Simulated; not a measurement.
**CaNbSi: molecular dynamics**

The input file (plane waves):

```yaml
crystal:
  lattice:
    - [7.445094, 0.0, 0.0]
    - [0.0, 4.40937, 0.0]
    - [0.0, 0.0, 8.281412]
  atoms:
    - { symbol: Ca, position: [0.01945, 0.25, 0.68077] }
    - { symbol: Ca, position: [0.48055, 0.75, 0.18077] }
    - { symbol: Ca, position: [0.51945, 0.25, 0.81923] }
    - { symbol: Ca, position: [0.98055, 0.75, 0.31923] }
    - { symbol: Si, position: [0.27073, 0.25, 0.38565] }
    - { symbol: Si, position: [0.22927, 0.75, 0.88565] }
    - { symbol: Si, position: [0.77073, 0.25, 0.11435] }
    - { symbol: Si, position: [0.72927, 0.75, 0.61435] }
    - { symbol: Nb, position: [0.14423, 0.25, 0.06378] }
    - { symbol: Nb, position: [0.35577, 0.75, 0.56378] }
    - { symbol: Nb, position: [0.64423, 0.25, 0.43622] }
    - { symbol: Nb, position: [0.85577, 0.75, 0.93622] }
kpoints:
  mp_grid: { grid: [2, 3, 2] }
magnetization:
  spin_polarized: false
scf:
  occupations: { method: fermi_dirac, width: 0.05 }
  max_iter: 75
hamiltonian:
  pseudopotentials: { kind: paw }
  xc: pbe
  hubbard: { sites: [{ species: Si, l: f, u_eff: 4.0 }] }
basis:
  ecutwfc: 420
md:
  timestep: 0.5
  n_steps: 8
  ensemble: nve
  temperature: 600.0
  initial_velocities: maxwell_boltzmann
  seed: 270444
```

The command:

```bash
dft run input.yaml --threads 2 --pin off --max-ram 2560MiB --backend cpu --events-out ev --progress --plain --runs-dir out
```

Origin of the cell: a known structure type with other elements, at an estimated volume, so it need not be a known compound.

Output (shortened):

```
Error: inconsistent input (hamiltonian.hubbard.sites[].l, hamiltonian.hubbard.sites[].shell): the file of Si doesn't list 4f, and it can't be added: PBE doesn't bind the shell 4f of the free atom, whose level lies at +1.08 eV. Type an atom or ion with it (hamiltonian.pseudopotentials.projection_atoms), take another file or name another shell
```

The program refused the input.

The input was spoiled on purpose: a U on a shell that isn't there.

Time: 0.64 s on 2 threads of Arm Neoverse V1 (shared host), peak memory 0.082 GiB, from the program's own first density.
